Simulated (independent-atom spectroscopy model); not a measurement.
X-ray reflectivity of IrO₂ / GaN

Model calculation of the specular X-ray reflectivity by Parratt recursion with Névot-Croce roughness and Henke factors; no beam divergence or background; θ is the grazing angle of incidence, not 2θ. Photon energy 8047.8 eV; layers from the top.

```
layer  density (g/cm³)  thickness (nm)  roughness of its top (nm)
 IrO₂            10.83            4.01                       0.26
  GaN             6.15       substrate                       0.48
```

| θ (°) | log₁₀ R |
| --- | --- |
| 0.1 | -0.02 |
| 0.15 | -0.03 |
| 0.2 | -0.04 |
| 0.25 | -0.05 |
| 0.3 | -0.08 |
| 0.35 | -0.33 |
| 0.4 | -0.62 |
| 0.45 | -0.82 |
| 0.5 | -0.99 |
| 0.55 | -1.15 |
| 0.6 | -1.31 |
| 0.65 | -1.47 |
| 0.7 | -1.63 |
| 0.75 | -1.79 |
| 0.8 | -1.96 |
| 0.85 | -2.14 |
| 0.9 | -2.33 |
| 0.95 | -2.52 |
| 1 | -2.72 |
| 1.05 | -2.91 |
| 1.1 | -3.10 |
| 1.15 | -3.25 |
| 1.2 | -3.35 |
| 1.25 | -3.39 |
| 1.3 | -3.40 |
| 1.35 | -3.40 |
| 1.4 | -3.39 |
| 1.45 | -3.39 |
| 1.5 | -3.40 |
| 1.55 | -3.43 |
| 1.6 | -3.46 |
| 1.65 | -3.51 |
| 1.7 | -3.57 |
| 1.75 | -3.63 |
| 1.8 | -3.71 |
| 1.85 | -3.80 |
| 1.9 | -3.89 |
| 1.95 | -3.99 |
| 2 | -4.10 |
| 2.05 | -4.21 |

The reflectivity stays below one half from 0.35° on. Away from its ends the grid shows no minima deeper than 0.02 in log₁₀ R, and log₁₀ R is -4.2 at 2.05°.
